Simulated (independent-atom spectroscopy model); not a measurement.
# Electron-excited X-ray lines of Li₂CoO₂F

Material: Li₂CoO₂F, density 4.196 g/cm³ (from a DFT-relaxed cell). Calculated thin-foil intensities (RBEB ionisation, xraylib yields and rates) for an ideal detector. Only a fixed set of main lines is modelled (Kα, Kβ; from Sc Lℓ, Lη, Lα, Lβ1-4,6,15, Lγ1-3; from Gd Mα and Mβ, which are rough), and Siegbahn partners within 80 eV are merged at their weighted mean. Lines under 0.5 % are left out.

Input settings:

```yaml
task: "edx"
elements: ["Li", "Co", "O", "F"]
counts: [2, 1, 2, 1]
density: 4.196   # g/cm^3
beam_energy: 120.0   # keV
range_end: 40   # keV
```

Conditions: 120 keV beam, spectrum up to 40 keV.

```tsv
energy (keV)	assignment	relative intensity
0.525	O Kα1,2	100.0
0.677	F Kα1,2	56.4
0.678	Co Lℓ	7.0
0.693	Co Lη	1.9
0.776	Co Lα1,2	80.2
0.791	Co Lβ1	22.9
0.866	Co Lβ3,4	4.4
6.925	Co Kα1,2	88.4
7.649	Co Kβ1,3	11.9
```

Problem. How do the shares of the listed intensity compare with the atomic fractions?

Solution. Co: 58.1 % of the intensity, 16.7 % of the atoms; O: 26.8 % of the intensity, 33.3 % of the atoms; F: 15.1 % of the intensity, 16.7 % of the atoms. Ionisation cross sections and fluorescence yields differ from line to line. No peak is listed for Li (not excited, outside the range or under the cut).
